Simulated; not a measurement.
TiSeS:
```
TiSeS
1.0
    3.37317     0.00000     0.00000
   -1.68658     2.92125     0.00000
    0.00000     0.00000     5.67118
Ti Se S
1 1 1
Direct
  0.33333   0.66667   0.98521
  0.66667   0.33333   0.26843
  0.00000   0.00000   0.74635
```

Relaxed with LDA.

Q: Decompose the optical modes at the zone centre into irreducible representations, and say which are infrared and Raman allowed.

A: Point group 3m: Γ_opt = 2A1 + 2E. Infrared: A1, E. Raman: A1, E.

Q: Assign frequencies (DFPT, LDA (plane waves, PAW)).

A: E 149, E 243, A1 259, A1 362 cm⁻¹.

Space group P3m1. The first step of the workflow began from a Materials Project structure, measured or hypothetical; the Crystallography Open Database copy checked does not list it. Whether it is the stable phase at ambient conditions was not checked. The LDA relaxation kept the symmetry of its start; whether a distortion lowers the energy is not shown. The run is not spin-polarised. A crystal of weakly bound layers computed without a dispersion correction: the cell and the soft elastic constants depend strongly on that. As this level gives no gap, phonon frequencies hold no LO–TO term and depend on the k-mesh and smearing (Fermi–Dirac, 0.1 eV here).

Potentials: the later of the program's two PAW sets.
